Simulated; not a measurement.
Is this Al3Ga2N5 stable against decomposition?

Level of theory: DFT PBE, scalar-relativistic, plane waves, PAW. All cells share a 420 eV cutoff and Γ-centred k meshes spaced at most about 0.3 Å⁻¹ (2π included). No spin polarisation.

Energies over the elements count from the elements' standard structures at the same level (N₂ as a molecule), with no fitted energy shifts.

All energies are static (0 K, no zero-point motion).

The competitors are the elements and 8 reference phases of this chemical system (from databases or known types: Al2GaN3, Al3Ga, Al3GaN4, AlGa3, AlGa3N4, AlGaN2, AlN, GaN), relaxed at the same level; other known phases may be missing.

The candidate was reached from: Al and Ga ordered on rock salt sites.

```
Al Ga N
1.0
    -1.46840    1.46840   10.39809
     1.46840   -1.46840   10.39809
     1.46840    1.46840  -10.39809
Al Ga N
3 2 5
Direct
  0.70085 0.70085 0.00000
  0.29915 0.29915 0.00000
  0.50000 0.50000 0.00000
  0.89895 0.89895 0.00000
  0.10105 0.10105 0.00000
  0.60079 0.60079 0.00000
  0.20207 0.20207 0.00000
  0.79793 0.79793 0.00000
  0.39920 0.39920 0.00000
  0.00000 0.00000 0.00000
```

Question: Is it stable, and against what?

Answer: Not stable. Its formation energy is -0.671 eV/atom. The lowest competing mixture at this composition is this:

| phase | space group | source | share of atoms | ΔE_f (eV/atom) |
| --- | --- | --- | --- | --- |
| AlN | P6_3mc (No. 186) | COD | 0.6000 | -1.368 |
| GaN | P6_3mc (No. 186) | Materials Project | 0.4000 | -0.443 |

The mixture lies at -0.998 eV/atom, and the candidate lies 0.33 eV/atom above it. The candidate matches no cell in the subsets of the Crystallography Open Database and the Materials Project at hand. A phase this far over the hull is unlikely to be made.
